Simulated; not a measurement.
According to DFT-r²SCAN with PAW potentials, WS in the hexagonal phase (P-6m2; W on 1a, S on 1d) relaxes to a = 3.154 Å, c = 3.342 Å. W has 6 nearest neighbours from 2.47 Å (trigonal prismatic); S has 6 nearest neighbours from 2.47 Å (trigonal prismatic). Against the elements it lies at 0.16 eV/atom, with no fitted shifts.

Electronic character: metallic (no gap). Gap from r²SCAN with spin–orbit coupling: none (metallic). The magnetic state found is non-magnetic (starting moments vanished).

The bulk modulus is 228 GPa. Bader charges are W +1.09, S -1.09 e.

The start of the workflow was typed in or built on a structure type; neither database checked (COD, Materials Project) lists it. Whether it is the stable phase at ambient conditions was not checked. The cell was relaxed with r²SCAN under the symmetry of its start; whether a distortion lowers the energy is not shown. The workflow began spin-polarised and lost its moments. Its formation energy is positive at this level, so the cell may be metastable or incomplete. The references are the lowest solids computed at this level, not always the standard phases. Scalar-relativistic: spin–orbit coupling is off unless named, which matters more the heavier the elements.

Potentials: the earlier of the program's two PAW sets. The files were generated under PBE; for other functionals the program regenerates the frozen cores, and for LDA and PBEsol the local potential too.
